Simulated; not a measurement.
In LDA in a plane-wave PAW code, N in the hexagonal phase (P6_3/mmc; N on 4f) relaxes to a = 3.520 Å, c = 6.840 Å.

It is gapped at this level: 6.40 eV (indirect). The valence maximum lies on the Γ–M line, 10 % of the way from Γ and the conduction minimum at M (3 equivalent valleys).

The workflow started from a Materials Project entry (that database holds measured and hypothetical structures alike); the Crystallography Open Database copy checked does not list it. It is not the usual solid phase (space group No. 205). The LDA relaxation kept the symmetry of its start; whether a distortion lowers the energy is not shown. The substance is a gas or liquid at ambient conditions. A crystal of weakly bound molecules computed without a dispersion correction: the cell and the soft elastic constants depend strongly on that.

Potentials: the later of the program's two PAW sets.
